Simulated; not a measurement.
# Ni2TeO2: a bulk modulus from differences

It was reached by relaxing an invented guess, and it needn't be the stable form of this composition.

All numbers below come from DFT PBE, scalar-relativistic, plane waves, PAW. The final run on the 5-atom cell used 420 eV, a Γ-centred 12×12×12 mesh, 0.10 eV smearing and no spin polarisation.

```
Ni Te O
1.0
    -1.74277    1.78670    5.55187
     1.74277   -1.78670    5.55187
     1.74277    1.78670   -5.55187
Ni Te O
2 1 2
Direct
  0.82719 0.32719 0.50000
  0.17281 0.67281 0.50000
  0.00000 0.00000 0.00000
  0.28932 0.28932 0.00000
  0.71068 0.71068 0.00000
```

The cell was set to several volumes, with shape and atoms relaxed at each where symmetry leaves them free. Pressure is positive in compression, and energies count from the lowest row. No row has a gap on its mesh.

```tsv
row	V (Å³/atom)	P (GPa)	ΔE (meV/atom)
1	12.170	21.12	96.4
2	12.585	?	?
3	13.000	8.67	21.1
4	13.415	3.95	4.9
5	13.830	0.00	0.0
6	14.245	-3.26	4.4
7	14.660	-5.91	16.4
8	15.213	-8.67	42.0
```

Problem. Find B = −V·ΔP/ΔV from rows 4 and 6 and from rows 1 and 3, and from the two its slope B′ and its value B0 at zero pressure.

Solution. Rows 4 and 6 give −(13.415 + 14.245)/2 × (-3.26 − (3.95))/(14.245 − 13.415) = 120.1 GPa at a mean pressure of 0.35 GPa. Rows 1 and 3 give −(12.170 + 13.000)/2 × (8.67 − (21.12))/(13.000 − 12.170) = 188.8 GPa at a mean pressure of 14.89 GPa. So B′ = (188.8 − 120.1)/(14.89 − (0.35)) = 4.72 and B0 = 120.1 − 4.72 × (0.35) = 118.4 GPa. A third-order Birch–Murnaghan fit to all the energies gives B0 = 118.7 GPa and B′ = 5.2.

Problem. Estimate the pressure and energy of row 2.

Solution. From row 5, V0 = 13.830 × (1 + (0.00)/118.4) = 13.830 Å³/atom. Murnaghan's form P = (B0/B′)·[(V0/V)^B′ − 1] gives (118.4/4.72) × [(13.830/12.585)^4.72 − 1] = 14.07 GPa; the computed pressure is 14.35 GPa, so the estimate is off by -0.28 GPa. The work of compression from row 3, with the mean of the two pressures, gives ΔE = 21.1 + (14.07 + 8.67)/2 × (13.000 − 12.585)/160.2 × 1000 = 50.6 meV/atom (1 eV/Å³ = 160.2 GPa); the computed value is 50.7 meV/atom.

Spin–orbit coupling, which can matter for Te, is left out. No Hubbard U is applied to the 3d shell of Ni. Trial moments died out on the coarse mesh, so the last step has no spin; another magnetic start might hold. All volumes keep the k mesh of the relaxed cell. A later test with randomly moved atoms came back to the same energy, though modes that don't fit the test's cell weren't probed.

Timing: 9 of the runs behind this (inputs of 5 to 10 atoms; 1 unconverged or failed) lasted 66 s to 5.2 min of wall time each (median 96 s), on one thread of Intel Xeon 6975P-C (Granite Rapids). Of these: PBE fixed-volume relaxation (7 runs), 66 s to 2.2 min each; PBE cell relaxation, 1.8 min. Launch command: `dft run input.yaml --threads 1 --pin off --max-ram 2560MiB --backend cpu --events-out ev --progress --plain --runs-dir out`. The times give a sense of scale, and aren't a controlled comparison. The hosts were shared, so the times are rough. The program was a development build.
